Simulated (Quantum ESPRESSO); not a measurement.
Ba₂ZnWO₆, space group Fm-3m (No. 225):

```
CELL_PARAMETERS angstrom
      0.00000     4.13025     4.13025
      4.13025     0.00000     4.13025
      4.13025     4.13025     0.00000
ATOMIC_POSITIONS crystal
  Ba 0.75000 0.75000 0.75000
  Ba 0.25000 0.25000 0.25000
  Zn 0.50000 0.50000 0.50000
  W  0.00000 0.00000 0.00000
  O  0.76234 0.23766 0.76234
  O  0.23766 0.76234 0.23766
  O  0.76234 0.23766 0.23766
  O  0.23766 0.76234 0.76234
  O  0.76234 0.76234 0.23766
  O  0.23766 0.23766 0.76234
```
The cell comes from the Materials Project (a computed structure). It is Ba2ZnWO6 in Fm-3m; whether this form has been observed was not checked. Stability against distortions was not tested. Forces on the atoms reach 0.47 eV/Å at this level. The run has no spin polarisation.

```json
[
 {"site": "Ba", "Wyckoff letter": "c", "site symmetry": "-43m"},
 {"site": "Zn", "Wyckoff letter": "b", "site symmetry": "m-3m"},
 {"site": "W", "Wyckoff letter": "a", "site symmetry": "m-3m"},
 {"site": "O", "Wyckoff letter": "e", "site symmetry": "4mm"}
]
```

Cores are frozen. Against all-electron runs on small test molecules, this scheme's |Vzz| missed by −2 to +6 % on O.

Question: Where does symmetry force the field gradient to vanish or to be axial, and what does PBE PAW (JTH datasets; density from pw.x of a modified build of Quantum ESPRESSO, gradients reconstructed from it by a script) give?

Answer: 
```tsv
site	by symmetry	Vzz (a.u.)	η_Q
Ba	vanishes (cubic site)	0	–
Zn	vanishes (cubic site)	0	–
W	vanishes (cubic site)	0	–
O	axial, η = 0 (an axis of order 3 or more)	0.362	0.00
```
